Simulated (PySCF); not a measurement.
A molecule has these computed properties:

```
Item                                                                                                 Result
-----------------------------------------------------------------------------------------------  ----------
mean static polarisability (r2SCAN/def2-TZVPD, PySCF; gas phase, geometry PBE0-D3(BJ)/def2-SVP)  61.6 bohr³
mean static polarisability (PBE/def2-TZVPD, PySCF; gas phase, geometry B3LYP-D3(BJ)/def2-SVP)    63.5 bohr³
orbital gap (PBE/def2-TZVPD, PySCF; gas phase, geometry B3LYP-D3(BJ)/def2-SVP)                      1.77 eV
highest occupied level (PBE/def2-TZVPD, PySCF; gas phase, geometry B3LYP-D3(BJ)/def2-SVP)         -11.90 eV
orbital gap (r2SCAN/def2-TZVPD, PySCF; gas phase, geometry PBE0-D3(BJ)/def2-SVP)                    2.20 eV
highest occupied level (r2SCAN/def2-TZVPD, PySCF; gas phase, geometry PBE0-D3(BJ)/def2-SVP)       -12.14 eV
```

Which substance is it?
A) BiCl3 (SMILES [Cl][Bi]([Cl])[Cl])
B) CH4Al+ (SMILES [CH3][AlH+])
C) C2H6Bi+ (SMILES [CH3][Bi+][CH3])
D) BiF2+ (SMILES [F][Bi+][F])

C, C2H6Bi+ (SMILES [CH3][Bi+][CH3]). The others differ: BiF2+ (SMILES [F][Bi+][F]) has orbital gap 4.16 eV (PBE/def2-TZVPD, PySCF; gas phase, geometry PBE0-D3(BJ)/def2-TZVP) and mean static polarisability 30.4 bohr³ (PBE/def2-TZVPD, PySCF; gas phase, geometry PBE0-D3(BJ)/def2-TZVP); BiCl3 (SMILES [Cl][Bi]([Cl])[Cl]) has orbital gap 4.23 eV (PBE/def2-TZVPD, PySCF) and highest occupied level -7.70 eV (PBE/def2-TZVPD, PySCF); CH4Al+ (SMILES [CH3][AlH+]) has orbital gap 5.59 eV (PBE/def2-TZVPD, PySCF; gas phase, geometry PBE0-D3(BJ)/def2-TZVP) and orbital gap 6.24 eV (r2SCAN/def2-TZVPD, PySCF; gas phase, geometry PBE0-D3(BJ)/def2-TZVP).
